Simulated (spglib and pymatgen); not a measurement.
```cif
data_Ge6P18
_chemical_formula_sum 'Ge6 P18'
_space_group_name_H-M_alt 'R-3m :H'
_space_group_IT_number 166
_space_group_name_Hall '-R 3 2"'
_cell_length_a 7.02373
_cell_length_b 7.02373
_cell_length_c 10.28733
_cell_angle_alpha 90.000
_cell_angle_beta 90.000
_cell_angle_gamma 120.000
loop_
_atom_site_label
_atom_site_type_symbol
_atom_site_symmetry_multiplicity
_atom_site_Wyckoff_symbol
_atom_site_fract_x
_atom_site_fract_y
_atom_site_fract_z
_atom_site_occupancy
Ge1 Ge 6 c 0.00000 0.00000 0.26347 1
P1 P 18 h 0.15964 0.31928 0.05105 1
```

Question: Do the factor-group analysis of the Γ-point phonons.

Answer: Point group -3m, 8 atoms in the primitive cell, 24 modes. Γ = 3A1g + A2g + 4Eg + A1u + 3A2u + 4Eu. Acoustic: A2u + Eu. IR active: 2A2u + 3Eu. Raman active: 3A1g + 4Eg. Silent: A2g + A1u. (Labels as in phonopy's character tables, standard setting.)

The structure is the DFT-relaxed one (GGA, GGA+U or r2SCAN) of Materials Project entry mp-7542. (spglib and pymatgen; tolerance 0.01 Å.)
